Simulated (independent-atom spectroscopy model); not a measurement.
# Data sheet for CeGeRh from an independent-atom model

Density 8.872 g/cm³ (from a cell in the Crystallography Open Database); formula mass 316 g/mol; mass fractions Ce 44.4 %, Ge 23.0 %, Rh 32.6 %.

**X-ray optical constants.** Computed refractive index n = 1 − δ + iβ (Henke tables, independent atoms, no near-edge structure). The attenuation length counts photoabsorption alone, and no critical angle is given where β exceeds 0.3 δ.

```csv
hν (eV),δ,β,attenuation length (μm),critical angle (°)
140,4.339e-02,3.427e-02,0.0206,–
238,1.012e-02,4.920e-03,0.0843,–
676.8,1.926e-03,9.462e-04,0.154,–
1740,4.586e-04,1.574e-04,0.360,–
6403.8,3.596e-05,5.492e-06,2.81,0.486
6930.3,3.148e-05,4.492e-06,3.17,0.455
9251.7,1.811e-05,1.591e-06,6.70,0.345
10400,1.427e-05,1.036e-06,9.16,0.306
19700,4.014e-06,1.346e-07,37.2,0.162
22162.9,3.144e-06,8.624e-08,51.6,0.144
```

The total electron density is 2.29 per Å³.

**X-ray fluorescence.** Simulated primary fluorescence of a thick homogeneous sample (Sherman equation, xraylib cascade cross sections); no secondary enhancement or detector response. Only a fixed set of main lines is modelled (Kα, Kβ; from Sc Lℓ, Lη, Lα, Lβ1-4,6,15, Lγ1-3; from Gd Mα and Mβ, which are rough), and Siegbahn partners within 80 eV are merged at their weighted mean. Lines under 1 keV or 0.3 % are left out.

Conditions: 12 keV photons, incidence 30°, take-off 60° from the surface.

```
energy (keV)  assignment  relative intensity  depth (μm)
       2.696    Rh Lα1,2                0.81        0.78
       2.834      Rh Lβ1                0.34        0.87
       4.838    Ce Lα1,2                 8.3         1.6
       5.263      Ce Lβ1                 5.4         1.8
       5.276      Ce Lβ4                0.88         1.8
       5.363      Ce Lβ3                 1.4         1.9
       5.613   Ce Lβ2,15                 1.7         2.0
       6.054      Ce Lγ1                0.85         1.7
       6.335    Ce Lγ2,3                0.46         1.6
       9.876    Ge Kα1,2               100.0         2.9
      10.980    Ge Kβ1,3                15.9         3.2
      11.101      Ge Kβ2                0.35         3.2
```

The depth is the 1/e sampling depth of each line in this geometry.

**Photoelectron survey.** Simulated survey. Each area is atoms × Dirac-Hartree-Slater cross section × dipole angular factor (unpolarised light) × TPP-2M mean free path, with flat transmission and tabulated elemental binding energies, so there are no chemical shifts. The TPP-2M gap parameter is set to 0, which shortens the paths if the solid is an insulator. Listed are full shells bound by more than 14 eV, with kinetic energy above 150 eV and area above 1 % of the strongest (a doublet is listed only if both partners pass the cuts on binding and kinetic energy, and then whole if its stronger partner passes 1 %); Auger lines and the 2s levels of N, O and F are left out, and shallow levels are bands in real solids.

Conditions: photon energy 1253.6 eV, 90° between source and analyser.

| binding energy (eV) | assignment | relative intensity |
| --- | --- | --- |
| 17.0 | Ce 5p3/2 | 3.9 |
| 19.8 | Ce 5p1/2 | 1.9 |
| 29.2 | Ge 3d5/2 | 7.8 |
| 29.8 | Ge 3d3/2 | 5.4 |
| 37.8 | Ce 5s | 2.0 |
| 47.3 | Rh 4p3/2 | 9.4 |
| 50.5 | Rh 4p1/2 | 4.8 |
| 81.4 | Rh 4s | 4.6 |
| 109.0 | Ce 4d | 54.8 |
| 120.8 | Ge 3p3/2 | 19.3 |
| 124.9 | Ge 3p1/2 | 9.9 |
| 180.1 | Ge 3s | 9.4 |
| 206.5 | Ce 4p3/2 | 21.1 |
| 223.2 | Ce 4p1/2 | 9.9 |
| 291.0 | Ce 4s | 8.5 |
| 307.2 | Rh 3d5/2 | 60.2 |
| 311.9 | Rh 3d3/2 | 41.4 |
| 496.5 | Rh 3p3/2 | 40.2 |
| 521.3 | Rh 3p1/2 | 19.4 |
| 628.1 | Rh 3s | 13.8 |
| 883.8 | Ce 3d5/2 | 100.0 |
| 902.4 | Ce 3d3/2 | 65.6 |
